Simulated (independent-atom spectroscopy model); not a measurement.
Calculated thin-foil intensities (RBEB ionisation, xraylib yields and rates) for an ideal detector. Only a fixed set of main lines is modelled (Kα, Kβ; from Sc Lℓ, Lη, Lα, Lβ1-4,6,15, Lγ1-3; from Gd Mα and Mβ, which are rough), and Siegbahn partners within 80 eV are merged at their weighted mean. Lines under 0.5 % are left out. Conditions: 100 keV beam, spectrum up to 20 keV.

Q: Which composition gives this spectrum?

| energy (keV) | relative intensity |
| --- | --- |
| 2.307 | 100.0 |
| 2.464 | 6.2 |
| 4.289 | 2.5 |
| 4.730 | 0.77 |
| 4.838 | 63.4 |
| 5.263 | 27.8 |
| 5.276 | 4.2 |
| 5.363 | 6.4 |
| 5.434 | 0.56 |
| 5.613 | 10.3 |
| 6.054 | 4.6 |
| 6.335 | 2.5 |

In this model the signal per atom, relative to the largest, is 1.00 for the peak at 2.307, 0.951 for the peak at 4.838.

A. Ce₂S₃
B. CeS
C. CeS₂
D. Ce₂S

A: A. Assignments: 2.307 S Kα1,2, 2.464 S Kβ1,3, 4.289 Ce Lℓ, 4.730 Ce Lη, 4.838 Ce Lα1,2, 5.263 Ce Lβ1, 5.276 Ce Lβ4, 5.363 Ce Lβ3, 5.434 Ce Lβ6, 5.613 Ce Lβ2,15, 6.054 Ce Lγ1, 6.335 Ce Lγ2,3. Intensity over signal per atom gives S 100.0/1.00 ≈ 100, Ce 63.4/0.951 ≈ 67, in the ratio 3 : 2.
